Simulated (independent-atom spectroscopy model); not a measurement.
# CsMgPO₄: photoelectron survey

Material: CsMgPO₄, density 3.339 g/cm³ (from a DFT-relaxed cell). Simulated survey. Each area is atoms × Dirac-Hartree-Slater cross section × dipole angular factor (unpolarised light) × TPP-2M mean free path, with flat transmission and tabulated elemental binding energies, so there are no chemical shifts. The TPP-2M gap parameter is set to 0, which shortens the paths if the solid is an insulator. The tabulated P 2p energy lies about 5 eV above that of elemental phosphorus, near the values of phosphates. At this photon energy non-dipole terms are ignored and TPP-2M is extrapolated. Listed are full shells bound by more than 14 eV, with kinetic energy above 150 eV and area above 1 % of the strongest (a doublet is listed only if both partners pass the cuts on binding and kinetic energy, and then whole if its stronger partner passes 1 %); Auger lines and the 2s levels of N, O and F are left out, and shallow levels are bands in real solids.

Conditions: photon energy 9251.7 eV, 45° between source and analyser.

```tsv
binding energy (eV)	assignment	relative intensity
77.5	Cs 4d5/2	1.7
79.8	Cs 4d3/2	1.3
161.3	Cs 4p3/2	6.1
172.4	Cs 4p1/2	3.6
189.3	P 2s	1.5
232.3	Cs 4s	4.5
532.0	O 1s	6.7
726.6	Cs 3d5/2	9.2
740.5	Cs 3d3/2	6.7
1003.0	Cs 3p3/2	28.0
1071.0	Cs 3p1/2	16.4
1211.0	Cs 3s	18.0
1303.0	Mg 1s	8.5
2145.5	P 1s	18.8
5012.0	Cs 2p3/2	100.0
5359.0	Cs 2p1/2	55.8
5714.0	Cs 2s	42.1
```
